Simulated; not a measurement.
**Two inputs for TlCl with iodine replacing Cl**

Cell: a supercell of TlCl (CsCl type, Pm-3m) built from a structure deposited in the COD (the entry's cell lengths or inner coordinates differ somewhat from later room-temperature determinations), with all atoms left at the host's positions.

```cif
data_Tl16ICl15
_symmetry_space_group_name_H-M 'Fm-3m'
_symmetry_Int_Tables_number 225
_cell_length_a 15.3360
_cell_length_b 15.3360
_cell_length_c 15.3360
_cell_angle_alpha 90.000
_cell_angle_beta 90.000
_cell_angle_gamma 90.000
loop_
_atom_site_label
_atom_site_type_symbol
_atom_site_symmetry_multiplicity
_atom_site_Wyckoff_symbol
_atom_site_fract_x
_atom_site_fract_y
_atom_site_fract_z
Tl1 Tl 32 f 0.3750 0.8750 0.8750
Tl6 Tl 32 f 0.6250 0.1250 0.3750
I I 4 b 0.5000 0.0000 0.0000
Cl18 Cl 24 d 0.5000 0.2500 0.2500
Cl21 Cl 8 c 0.7500 0.2500 0.2500
Cl24 Cl 24 e 0.7500 0.5000 0.5000
Cl28 Cl 4 a 0.0000 0.5000 0.5000
```

One atom of each set is listed; the run and its k-mesh use a cell of 32 atoms with edges of 10.84, 10.84, 10.84 Å.

Reference run. The numbers come from a DFT calculation (PBE, plane waves and PAW, scalar-relativistic, 420 eV cutoff, Γ-centred 2×2×2 k-points, Fermi–Dirac smearing 0.01 eV).

Task: The input is changed as follows: `hamiltonian.pseudopotentials`: {kind: paw} → {kind: paw, source: dft}; `scf.mixing.preconditioner`: not typed → none. What happens to V_zz (10²¹ V/m²) and η?

Result: 

```
site  V_zz reference  η reference  V_zz changed  η changed
 Tl1           -5.49         0.00         -5.67       0.00
 Tl6           -0.35         0.00         -0.35       0.00
   I            0.00            –          0.00          –
Cl18          -0.051         0.55        -0.050       0.51
```

The largest change of V_zz is on Tl1, from -5.49 to -5.67. In per cent, |V_zz| changes by +3 on Tl (all sites that start above 0.5). Other sites with |V_zz| of 0.02 or less aren't listed. The cutoff that the program takes moves with it, from 420 to 660 eV. The changed run reads another set of PAW files, with 458 valence electrons a neutral cell instead of 330. SCF iterations: 6 and 11. New warnings: gemm arenas ram narrowed, subspace factor ram capped.

On the reference run: The defect repeats with the cell of 32 atoms, so it feels its images: sites between two images don't show the values beside a lone defect, and zeros or small values of η there can come from the images' arrangement. Spin–orbit coupling is left out, which by the program's warning shifts gradients at and beside heavy atoms such as Tl by some per cent, and by up to a factor of two. The neighbours have not yet relaxed around the defect (largest force 0.37 eV/Å), so a real crystal will differ.

Timing: of two timed runs behind this (inputs of 32 atoms), the shorter took 61 s of wall time and the longer 4.6 min, on one thread of Arm Neoverse V1. Launch command: `dft run input.yaml --threads 1 --pin off --max-ram 3072MiB --backend cpu --events-out ev --progress --plain --runs-dir out`. The machines were shared, and the program was a development build.
